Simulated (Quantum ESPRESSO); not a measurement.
**CaTiF$_{6}$ (R-3m) under strain**

```xyz
8
Lattice="2.9122 1.6814 4.7812 -2.9122 1.6814 4.7812 0.0000 -3.3628 4.7812" Properties=species:S:1:pos:R:3 pbc="T T T"
Ca     0.0000     0.0000     7.1718
Ti     0.0000     0.0000     0.0000
F      0.0000     1.8328     8.4805
F      0.0000    -1.8328     5.8630
F     -1.5873    -0.9164     8.4805
F      1.5873     0.9164     5.8630
F      1.5873    -0.9164     8.4805
F     -1.5873     0.9164     5.8630
```
The cell comes from the Materials Project (a computed structure). It is CaTiF6 in R-3m; whether this form has been observed was not checked. Stability against distortions was not tested. Forces on the atoms reach 0.15 eV/Å at this level. The run has no spin polarisation.

Isotropic strain: all lattice vectors are scaled together, so the volume changes by about three times as much; fractional positions kept.

Method: field gradients by PBE PAW (JTH datasets; density from pw.x of a modified build of Quantum ESPRESSO, gradients reconstructed from it by a script), 22.5 Ha, k-mesh 5×5×5 through Γ. Values are those of the named site's first atom. Cores are frozen. Against all-electron runs on small test molecules, this scheme's |Vzz| missed by −6 to +4 % (−29 % in KF) on F. Ca, Ti had no test against all-electron runs. The structure is static (0 K, no zero-point motion).

```csv
lattice scale factor,Vzz F (a.u.)
0.98,0.556
1,0.644
1.02,0.725
```
